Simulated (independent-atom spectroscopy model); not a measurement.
Simulated characterisation of LiPt

Density 12.317 g/cm³ (from a cell in the Crystallography Open Database); formula mass 202 g/mol; mass fractions Li 3.4 %, Pt 96.6 %.

**Core-loss edges.** Simulated for a thin specimen: atoms × partial cross section (first Born approximation, Dirac-Hartree-Slater continuum), single scattering, no white lines or giant resonances. Listed are K, p, d and f edges from 35 to 3200 eV; where a pair is split by more than 0.35 of the window only the lower edge is given, and overlap of windows is ignored.

Conditions: 200 keV beam, collection semi-angle 10 mrad, window 100 eV.

| edge (eV) | assignment | relative intensity | cross section (b) |
| --- | --- | --- | --- |
| 52 | Pt O2,3 | 100.0 | 80200 |
| 55 | Li K | 81.7 | 65500 |
| 71 | Pt N6,7 | 38.2 | 30700 |
| 315 | Pt N4,5 | 2.7 | 2150 |
| 519 | Pt N3 | 0.85 | 684 |
| 2122 | Pt M5 | 0.13 | 103 |
| 2645 | Pt M3 | 0.026 | 21.2 |

**Electron mean free paths.** Computed with TPP-2M (inelastic) and free-atom Dirac partial waves (elastic, transport); the effective attenuation length for overlayers is L = λ(1 − 0.738 ω) with albedo ω = λ/(λ + λ_tr). The TPP-2M gap parameter is set to 0, which shortens the paths if the solid is an insulator. Both formulas are extrapolated above 2 keV.

TPP-2M valence count per formula unit: 11; free-electron plasmon energy 23.6 eV.

```
energy (eV)  inelastic λ (nm)  elastic (nm)  transport (nm)  albedo  attenuation length (nm)
        500             0.974         0.654            2.65   0.269                    0.780
       1000              1.58         0.961            3.88   0.290                     1.25
       1200              1.81          1.05            4.57   0.284                     1.43
       1240              1.86          1.07            4.71   0.283                     1.47
       2000              2.68          1.36            7.56   0.262                     2.16
       3170              3.86          1.73            13.0   0.229                     3.21
       5000              5.59          2.20            23.3   0.194                     4.79
       8000              8.25          2.85            44.6   0.156                     7.30
```

**X-ray optical constants.** Calculated from Henke scattering factors for independent atoms, n = 1 − δ + iβ; rough below about 100 eV and near edges. The attenuation length counts photoabsorption alone, and no critical angle is given where β exceeds 0.3 δ.

```
hν (eV)          δ          β  attenuation length (μm)  critical angle (°)
  91.84  6.793e-02  4.086e-02                   0.0263                   –
    277  5.693e-03  6.782e-03                   0.0525                   –
    644  2.566e-03  1.787e-03                   0.0857                   –
 1486.7  6.256e-04  1.699e-04                    0.391                2.03
   1740  4.386e-04  1.038e-04                    0.546                1.70
   1960  3.113e-04  7.092e-05                    0.710                1.43
 5414.7  6.691e-05  1.152e-05                     1.58               0.663
 9251.7  2.245e-05  1.717e-06                     6.21               0.384
  18500  5.912e-06  5.597e-07                     9.53               0.197
```

The total electron density is 2.97 per Å³.

**Photoelectron survey.** Simulated survey. Each area is atoms × Dirac-Hartree-Slater cross section × dipole angular factor (unpolarised light) × TPP-2M mean free path, with flat transmission and tabulated elemental binding energies, so there are no chemical shifts. The TPP-2M gap parameter is set to 0, which shortens the paths if the solid is an insulator. At this photon energy non-dipole terms are ignored and TPP-2M is extrapolated. Listed are full shells bound by more than 14 eV, with kinetic energy above 150 eV and area above 1 % of the strongest (a doublet is listed only if both partners pass the cuts on binding and kinetic energy, and then whole if its stronger partner passes 1 %); Auger lines and the 2s levels of N, O and F are left out, and shallow levels are bands in real solids.

Conditions: photon energy 5414.7 eV, 90° between source and analyser.

```tsv
binding energy (eV)	assignment	relative intensity
51.7	Pt 5p3/2	5.1
65.3	Pt 5p1/2	2.9
71.2	Pt 4f7/2	3.9
74.5	Pt 4f5/2	3.2
101.7	Pt 5s	2.8
314.6	Pt 4d5/2	25.7
331.6	Pt 4d3/2	19.4
519.4	Pt 4p3/2	28.9
609.1	Pt 4p1/2	15.0
725.4	Pt 4s	12.6
2122.0	Pt 3d5/2	100.0
2202.0	Pt 3d3/2	73.1
2645.0	Pt 3p3/2	76.2
3027.0	Pt 3p1/2	33.5
3296.0	Pt 3s	22.6
```
